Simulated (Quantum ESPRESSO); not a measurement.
```
CsBr3Ge
1.0
    5.53333     0.00000     0.00000
    0.00000     5.53333     0.00000
    0.00000     0.00000     5.53333
Cs Ge Br
1 1 3
Direct
  0.00000   0.00000   0.00000
  0.50000   0.50000   0.50000
  0.50000   0.50000   0.00000
  0.00000   0.50000   0.50000
  0.50000   0.00000   0.50000
```
The cell comes from the Materials Project (a computed structure). It is CsGeBr3 in Pm-3m; whether this form has been observed was not checked. Stability against distortions was not tested.

A lattice sum over point charges, one formal value an element (Cs +1, Ge +2, Br -1), with no Sternheimer factor, costs far less than a self-consistent run. Taken along the main axis of each site's self-consistent tensor, it gives:

```
site                V along that axis, point charges (a.u.)
------------------  ---------------------------------------
Br (atoms 3, 4, 5)                                    0.037
```

How do the values of PBE PAW (JTH datasets; density from pw.x of a modified build of Quantum ESPRESSO, gradients reconstructed from it by a script) compare?


```json
[
 {"site": "Br", "Vzz, PAW (a.u.)": "2.815", "PAW over point charges": "75"}
]
```
  Cores are frozen. Against all-electron runs on small test molecules, this scheme's |Vzz| missed by −5 % on Br.
